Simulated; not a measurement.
An unnamed-code run. Input:

Unnamed-code input:
```yaml
crystal:
  lattice:
    - [3.1048012878, 0.0, 0.0]
    - [-1.5524006439, 2.688836789, 0.0]
    - [0.0, 0.0, 4.9683093089]
  atoms:
    - { symbol: Al, position: [0.6666666667, 0.3333333333, 0.4989983124] }
    - { symbol: Al, position: [0.3333333333, 0.6666666667, 0.9989983124] }
    - { symbol: N, position: [0.6666666667, 0.3333333333, 0.8810016876] }
    - { symbol: N, position: [0.3333333333, 0.6666666667, 0.3810016876] }
kpoints:
  mp_grid: { grid: [8, 8, 4] }
hamiltonian:
  xc: hse06
  pseudopotentials: { paw: { folder: ./paw }, kind: paw }
scf:
  occupations: { method: fixed }
checkpoint: { read: static.run }
output: { bader: true, populations: true }
```

Output (shortened):

```
WARN checkpoint.read: basis.xc_grid differs: saved 2, current 1 (points along each axis for each point of the dense box …
WARN checkpoint.read: where the exact-exchange loop starts from the saved orbitals it accepts no state on its first cycle, because this run solves another …
Pseudopotentials: kind: paw
Pseudopotential: Al, paw, valence charge 3
Pseudopotential: N, paw, valence charge 5
Functional definition: HSE06
davidson cushion auto → on  (no smearing: the cushion is to keep the highest requested band from converging to the state above it …
Crystal: 4 atoms, lattice volume = 41.477 Å³
Basis set: ecut = 420 eV, 809 PW (Γ)
Bands: 12, of which v1, the nominal top of the filled ones, is band 8 counted from 1 (7 counted from 0)
Symmetry: 12 space group operations
Space group: P63mc (ITA 186), of the structure as read, at distance tolerance 3.5e-5 Å
k-points: 30 of 256 (time reversal used)
PAW frozen core: Al, regenerated for the run's functional, and the local potential with it
PAW frozen core: N, regenerated for the run's functional, and the local potential with it
Initial density: read from a saved state, or passed on in memory by an earlier SCF of this step, an earlier step, the calling program or the single point that …
Initial wavefunctions: those read from a saved state, or passed on in memory by an earlier step or the calling program
Eigensolver: davidson
Functional: x = pbe(κ = 0.804, μ = 0.2195149727645171) + 0.25 (exact − pbe) at short range (hse, ω = 0.20786987370883472 Å⁻¹), c = pbe(β = 0.06672455060314922); HSE06 as pw.x's `hse` composes it (authors' and Libxc's form: `xc: wpbeh`)
Exchange kernel: α = 0.2500, screened, ω = 0.2079 Å⁻¹, Wigner–Seitz truncation, v(0) = 1046.2704 eV·Å³, q-mesh 8×8×4, nearest image of the exchange supercell L …
Frozen-core exchange: fock
iter 1 solved again at ethr=4.64e-10 eV; its pass at ethr=1.00e-1 eV (dr2=7.42e-8 eV) is discarded
SCF iter   1: F=—  HF=-1849.441183 eV  |F-HF|=—  |Δ(HF+E_count)|=         —  Δρ=2.49e-5  dr2=2.40e-7  ethr=4.64e-10  ⟨swp⟩=4.7  Hψ=1985  notcnv=0
preconditioner: auto → none
SCF iter   2: F=-1849.441183 eV  HF=-1849.441183 eV  |F-HF|=1.17e-8  |Δ(HF+E_count)|=   6.73e-8  Δρ=7.98e-6  dr2=4.06e-8  ethr=4.64e-10  ⟨swp⟩=3.0  Hψ=1175  notcnv=0
SCF 1 converged in 2 iterations: F = -1849.441183 eV  dr2 = 4.06e-8
hybrid outer 1: dexx = +6.446e-8 eV, tail = 1.99e-6 eV
Crystal: 4 atoms, lattice volume = 41.477 Å³
Initial density: handed on by an earlier stage of this run
Initial wavefunctions: those handed on with the density
Exchange kernel: α = 0.2500, screened, ω = 0.2079 Å⁻¹, Wigner–Seitz truncation, v(0) = 1046.2704 eV·Å³, q-mesh 8×8×4, nearest image of the exchange supercell L …
Frozen-core exchange: fock
SCF iter   1: F=—  HF=-1849.441200 eV  |F-HF|=—  |Δ(HF+E_count)|=         —  Δρ=2.39e-5  dr2=2.19e-7  ethr=6.21e-8  ⟨swp⟩=2.0  Hψ=840  notcnv=0
preconditioner: auto → none
iter 2 solved again at ethr=7.70e-11 eV; its pass at ethr=1.35e-9 eV (dr2=1.23e-8 eV) is discarded
SCF iter   2: F=-1849.441200 eV  HF=-1849.441200 eV  |F-HF|=1.05e-8  |Δ(HF+E_count)|=   6.83e-8  Δρ=5.94e-6  dr2=1.92e-8  ethr=7.70e-11  ⟨swp⟩=2.7  Hψ=1942  notcnv=0
SCF 2 converged in 2 iterations: F = -1849.441200 eV  dr2 = 1.92e-8
hybrid outer 2: dexx = +5.006e-8 eV, tail = 4.03e-8 eV, Δε = 9.15e-4 eV (about 1.72e-4 eV left of the loop's levels)
hybrid SCF converged: 2 outer / 4 inner (+0 warm-up), last move |dexx| = 5.01e-8 eV, tail = 4.03e-8 eV
Stability not checked (fock_operator)
Free energy (F): -1849.441200 eV
Frozen-core exchange: fock
Harris-Foulkes:  -1849.441200 eV  (|F-HF|=1.05e-8)
Internal energy: -1849.441200 eV  (E = F + TS)
E sigma→0 (E₀):  -1849.441200 eV
Fermi energy:    6.310467 eV
--- Per-component energies (eV) ---
  E_band       = 8.703581
  E_kinetic    = 315.021328
  E_local      = -418.948290  (includes V_loc(G=0)·N_el)
  E_nonlocal   = 87.169865
  E_hartree    = 155.663848
  E_xc         = -161.013708
  E_vxc        = -172.566826  (∫ρ·V_xc dr)
  E_exx        = -35.932105  (= α·E_x^exact, valence–valence)
  E_paw        = -1198.055090  (= ΣΔE_a)
  E_vpaw       = -41.435305  (= ΣTr[D̂ρ^β])
  E_aug_tail   = 0.001730  (compensation charges beyond the density's cutoff)
  E_ewald      = -593.214789
  E_core_change = -0.133989  (= ΣΔE_core)
  E_smearing   =  0.000000  (= −TS)
  E_closure    =  0.000000  (closes the sum)
  Σ components = -1849.441200   (vs F -1849.441200, Δ=-2.27e-13)
  [band-id]    e_kinetic+e_local+e_nonlocal+2·e_hartree+e_vxc+2·e_exx+e_vpaw+e_augmentation_tail = 8.705988   (vs E_band 8.703581, Δ=2.41e-3)
--- Band table (eV; the first three rows and the last of 30) ---
  k-point 0: bands = ["-10.3964", "-8.1041", "-0.1956", "5.3455", "5.3455", "6.0622", "6.0622", "6.3105", "11.9321", "14.5100"]
  k-point 1: bands = ["-10.1421", "-8.5629", "0.6740", "5.0430", "5.4448", "5.4448", "5.9514", "5.9514", "12.9255", "14.6419"]
  k-point 2: bands = ["-9.4446", "-9.4446", "2.7203", "2.7203", "5.6924", "5.6924", "5.6924", "5.6924", "14.3218", "14.3218"]
  k-point 29: bands = ["-7.7235", "-7.7235", "0.8592", "0.8592", "2.5205", "2.5205", "5.3987", "5.3987", "14.6349", "14.6349"]
  band table: 10 of 10 bands, residual norms ≤ 1.0e-3 eV
  guard bands above this table: 2 of the run's 12 bands. The solve was not asked for them (output.publish_guard_bands: true or output.eigenvalues …
--- Löwdin populations: 4 sites ---
  site symbol       q [e]
     0     Al      1.8802
     1     Al      1.8802
     2      N      6.0526
     3      N      6.0526
  spilling = 0.008388 (of n_electrons = 16.000000)
--- Bader charges: 4 sites ---
  site symbol  charge [e]  shift [e]
     0     Al      2.4744     0.0031
     1     Al      2.4744     0.0031
     2      N     -2.4744     0.0031
     3      N     -2.4744     0.0031
  shift: an alarm, by how much a part of what the PAW files miss would move the charge. Where it is large, compare
  with a run on PAW files of another source; a small one proves nothing
  estimated error of the sums over rays = 5.1e-4 e
```

Cost: very roughly 50 core-seconds on shared cores.

Space group P6_3mc (wurtzite). The HSE06 relaxation kept the symmetry of its start.

Potentials: the earlier of the program's two PAW sets. The files were generated under PBE; for other functionals the program regenerates the frozen cores, and for LDA and PBEsol the local potential too.

The unnamed code is a plane-wave DFT program.
